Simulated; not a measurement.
Problem. Each is relaxed and computed with r²SCAN (plane waves, PAW). Which is the only one with a gap?
(A) Ga2O3, C2/m (Pearson symbol mS20)
(B) EuGaSi, P-6m2 (Eu on 1a, Ga on 1d, Si on 1f)
(C) GaAs, P6_222 (Ga on 3d, As on 3c)
(D) GaSb, nearly rock salt

Solution. A, Ga2O3, C2/m (Pearson symbol mS20). Ga2O3: gap 3.02 eV; EuGaSi: metal; GaAs: metal; GaSb: metal. Caveat: open 4f shells can settle in a state that is not the lowest. Spin orders computed, not proven ground states: EuGaSi, P-6m2 (Eu on 1a, Ga on 1d, Si on 1f) ferromagnetic. Constructed cells (a structure type filled with these elements, in neither database checked): GaSb, nearly rock salt. Typed or built starts, not in the databases checked: GaAs, P6_222 (Ga on 3d, As on 3c). Not the usual ambient phase: GaAs, P6_222 (Ga on 3d, As on 3c); GaSb, nearly rock salt. Standing as an ambient phase not checked: EuGaSi, P-6m2 (Eu on 1a, Ga on 1d, Si on 1f). Perhaps ordered models of mixed-site phases: EuGaSi, P-6m2 (Eu on 1a, Ga on 1d, Si on 1f). All cells were relaxed under the symmetry of their starts (and spin orders); stability against distortions was not tested throughout. No Hubbard U is applied. Scalar-relativistic: spin–orbit coupling is off unless named, which matters more the heavier the elements.

Potentials: the later of the program's two PAW sets.
